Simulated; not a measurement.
CaO (rock salt, space group No. 225) at seven volumes, the unnamed program at the LDA level (PAW), scaled uniformly. One row is withheld.

```csv
V (Å³/atom),P (GPa),gap on the k-mesh (eV)
11.865,14.96,3.35
12.257,9.14,3.39
12.648,4.20,3.42
13.039,0.00,3.45
13.430,-3.57,3.47
13.821,-6.61,3.48
14.212,?,?
```

Fit the shown pressures and predict the withheld one.

Third-order Birch–Murnaghan: P = (3/2)B₀(x^(7/2) − x^(5/2))[1 + (3/4)(B′ − 4)(x − 1)] with x = (V₀/V)^(2/3). Least squares on the six rows gives V₀ = 13.039 Å³/atom, B₀ = 128.9 GPa, B′ = 4.37. At V = 14.212, x = 0.9442 and P = -9.20 GPa. The run itself gave -9.20 GPa.

Do the same for the gap.

A parabola in y = ln(V/V₀) gives E_g = 3.45 + (0.8)y + (-3)y² eV; the coefficients are rounded here, and the unrounded ones give 3.49 eV at y = 0.0861. The run gave 3.49 eV.

Space group Fm-3m (rock salt). The cell was relaxed with LDA under the symmetry of its start.

Potentials: the earlier of the program's two PAW sets. The files were generated under PBE; for other functionals the program regenerates the frozen cores, and for LDA and PBEsol the local potential too.
